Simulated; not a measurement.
## Mo2WSe6 (P-62m) at 2 levels of theory

One geometry, relaxed with PBE; plane waves with PAW potentials, scalar-relativistic. No spin polarisation. Gaps are the least over mesh and band path; pressure is positive in compression.

Space group P-62m (No. 189). a = 5.753 Å, b = 5.753 Å, c = 8.219 Å, α = 90.00°, β = 90.00°, γ = 120.00°
```json
{"atom": "Mo", "site": "2c", "symmetry": "-6..", "x": "0.3333", "y": "0.6667", "z": "0.0000"}
{"atom": "W", "site": "1a", "symmetry": "-62m", "x": "0.0000", "y": "0.0000", "z": "0.0000"}
{"atom": "Se", "site": "6i", "symmetry": "..m", "x": "0.3333", "y": "0.0000", "z": "0.2033"}
```

```json
{"level": "PBE", "cutoff (eV)": "420", "k mesh": "6×6×4", "gap (eV)": "1.39", "pressure (GPa)": "0.0"}
```

Q: What comes out on the same cell with r2SCAN?

A:
| level | cutoff (eV) | k mesh | gap (eV) | pressure (GPa) |
| --- | --- | --- | --- | --- |
| r2SCAN | 500 | 6×6×4 | 1.48 | -1.3 |

Spin-orbit coupling matters for the bands of heavy elements and is left out. The cell holds layers, chains or molecules and no dispersion correction was added, so their binding is poorly described.

It was reached by relaxing an invented guess, and it needn't be the stable form of this composition.

Wall time of the runs with 9 atoms in the input, where recorded: PBE cell relaxation, 22 s; PBE single point, 92 s; r2SCAN single point, 2.3 min. They ran on 4 threads of Intel Xeon Platinum 8259CL (Skylake/Cascade Lake). Each time covers all that its run computed. The hosts were shared, so the times are rough. The program was a development build.
